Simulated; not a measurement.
## AlIr$_{3}$N: computed property card

AlIr3N (anti-perovskite, Pm-3m), a = b = c = 4.0522 Å, α = β = γ = 90.00°.

Space group Pm-3m (No. 221), anti-perovskite; conventional cell a = b = c = 4.052 Å, α = β = γ = 90.00°.

Method: r²SCAN (plane waves, PAW). Geometry: relaxed at this level of theory. Other levels are named where they apply.

### Cell and energy

```yaml
volume_per_atom: 13.31 Å³
density: 15.41 g/cm³
Formation energy from the elements (no fitted shifts): 0.39 eV/atom
```

### Electronic structure

```yaml
electronic_character: metallic (no gap)
Density of states at the Fermi level: 0.86 states/eV per atom (mean over ±0.08 eV)
Gap with spin–orbit coupling: none (metallic)
```

### Magnetism

```yaml
magnetic_order: non-magnetic (starting moments vanished)
```

### Mechanics

```yaml
Bulk modulus (Birch–Murnaghan fit): 273 GPa
Pressure derivative B′: 4.7
Elastic constants (relaxed ions, GPa): C11 = 387, C12 = 216, C44 = 27.6
mechanical_stability: stable (all eigenvalues of C positive)
hill_bulk_and_shear_moduli: 273 and 44.4 GPa
Young's modulus: 126 GPa
Poisson's ratio: 0.42
debye_temperature_from_the_elastic_constants: 242 K
```

### Charges

```yaml
bader_charges: Al +1.96, Ir -0.27, N -1.14 e
```

The start of the workflow was typed in or built on a structure type; neither database checked (COD, Materials Project) lists it. Whether it is the stable phase at ambient conditions was not checked. The r²SCAN relaxation kept the symmetry of its start; whether a distortion lowers the energy is not shown. The workflow began spin-polarised and lost its moments. The volume moved by 18 % from the start of the relaxation. Its formation energy is positive at this level, so the cell may be metastable or incomplete. As this level gives no gap, shear constants depend on the k-mesh and smearing (Fermi–Dirac, 0.1 eV here). The references are the lowest solids computed at this level, not always the standard phases (solids in place of the gases). Scalar-relativistic: spin–orbit coupling is off unless named, which matters more the heavier the elements.

Potentials: the earlier of the program's two PAW sets. The files were generated under PBE; for other functionals the program regenerates the frozen cores, and for LDA and PBEsol the local potential too.
